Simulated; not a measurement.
## Property card for HfO₂

HfO2:
```xyz
3
Lattice="1.5594 0.9003 5.6697 -1.5594 0.9003 5.6697 0.0000 -1.8006 5.6697" Properties=species:S:1:pos:R:3 pbc="T T T"
Hf     0.0000     0.0000    17.0088
O      0.0000     0.0000    12.5041
O      0.0000     0.0000    10.1747
```

Space group R3m (No. 160); conventional cell a = b = 3.1188 Å, c = 17.0092 Å, α = β = 90.00°, γ = 120.00°.

Method: PBE (plane waves, PAW). Structure relaxed to zero pressure with the same functional. Other levels are named where they apply.

Cell and energy:

```yaml
volume_per_atom: 15.92 Å³
density: 7.32 g/cm³
Formation energy from the elements (no fitted shifts): -2.67 eV/atom
```

Electronic structure:

```yaml
band_gap: 1.86 eV (indirect)
valence_band_maximum: on the Γ–S0 line, 29 % of the way from Γ (k = -0.104, 0.000, 0.094 in fractions of the reciprocal vectors)
conduction_band_minimum: on the Γ–S0 line, 75 % of the way from Γ (k = 0.000, 0.255, -0.255 in fractions of the reciprocal vectors) (6 equivalent valleys)
smallest_direct_gap_on_the_standard_path: 2.08 eV
electron_effective_mass: 1.4, 1.4, 30 mₑ (principal values)
```

A made-up cell: these elements were put on the sites of a structure type; neither database checked (COD, Materials Project) lists it. It is not the phase usual at ambient conditions (space group No. 14, 29). The cell was relaxed with PBE under the symmetry of its start; whether a distortion lowers the energy is not shown. The run is not spin-polarised. A crystal of weakly bound layers computed without a dispersion correction: the cell and the soft elastic constants depend strongly on that. The references are the lowest solids computed at this level, not always the standard phases (solids in place of the gases). Spin–orbit coupling is left out wherever it is not named.

Potentials: the later of the program's two PAW sets.
